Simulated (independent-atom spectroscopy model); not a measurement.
Model calculation of the specular X-ray reflectivity by Parratt recursion with Névot-Croce roughness and Henke factors; no beam divergence or background; θ is the grazing angle of incidence, not 2θ. Photon energy 6930.3 eV (λ = 1.7890 Å).

Question: A film of Nb₂O₅ lies on GaN (density 6.15 g/cm³, roughness 0.73 nm). What thickness, density and surface roughness give this curve?

```tsv
θ (°)	log₁₀ R
0.1	-0.01
0.15	-0.02
0.2	-0.03
0.25	-0.04
0.3	-0.06
0.35	-0.10
0.4	-0.59
0.45	-1.68
0.5	-2.46
0.55	-2.72
0.6	-2.60
0.65	-2.53
0.7	-2.52
0.75	-2.56
0.8	-2.63
0.85	-2.73
0.9	-2.86
0.95	-3.01
1	-3.19
1.05	-3.39
1.1	-3.63
1.15	-3.91
1.2	-4.22
1.25	-4.57
1.3	-4.86
1.35	-4.95
1.4	-4.86
1.45	-4.77
1.5	-4.72
1.55	-4.71
1.6	-4.73
1.65	-4.79
1.7	-4.88
1.75	-5.00
1.8	-5.15
1.85	-5.32
1.9	-5.54
1.95	-5.79
2	-6.10
2.05	-6.48
2.1	-6.97
2.15	-7.41
2.2	-7.32
2.25	-7.07
2.3	-6.92
2.35	-6.85
2.4	-6.84
2.45	-6.87
2.5	-6.94
2.55	-7.05
```

Answer: The curve was made with thickness 5.99 nm, density 4.22 g/cm³ and roughness 0.82 nm. In a fit the fringe spacing fixes the thickness, the fringe contrast the density (the film is lighter than the substrate, whose critical angle can dominate), and the decay at high angle the roughness. Three successive clear minima on this grid, from 0.55° to 2.15°, give λ/(2Δsin θ) ≈ 6.4 nm without a refraction correction.
